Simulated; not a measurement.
Given:

Be₂Sn:
```cif
data_Be2Sn
_chemical_formula_sum 'Sn1 Be2'
_space_group_name_H-M_alt 'P 1'
_space_group_IT_number 1
_cell_length_a 4.07358
_cell_length_b 4.07358
_cell_length_c 4.07358
_cell_angle_alpha 60.000
_cell_angle_beta 60.000
_cell_angle_gamma 60.000
loop_
_space_group_symop_operation_xyz
  'x, y, z'
loop_
_atom_site_label
_atom_site_type_symbol
_atom_site_fract_x
_atom_site_fract_y
_atom_site_fract_z
_atom_site_occupancy
Sn1 Sn 0.00000 0.00000 0.00000 1
Be1 Be 0.25000 0.25000 0.25000 1
Be2 Be 0.75000 0.75000 0.75000 1
```

This is the PBEsol-relaxed structure.

Problem. All from the unnamed program at the PBEsol level (PAW), unless another level is named. Predict the density of states at the Fermi level.

Solution. 0.16 states/eV per atom (mean over ±0.08 eV).

Problem. Next, the formation energy from the elements (no fitted shifts)?

Solution. 50 kJ/mol of atoms.

Space group Fm-3m (fluorite or antifluorite type). A made-up cell: these elements were put on the sites of a structure type; neither database checked (COD, Materials Project) lists it. Whether it is the stable phase at ambient conditions was not checked. Symmetry was held in the PBEsol relaxation; its stability against distortions is not shown here. The references are the lowest solids computed at this level, not always the standard phases. Spin–orbit coupling is left out wherever it is not named.

Potentials: the earlier of the program's two PAW sets. The files were generated under PBE; for other functionals the program regenerates the frozen cores, and for LDA and PBEsol the local potential too.
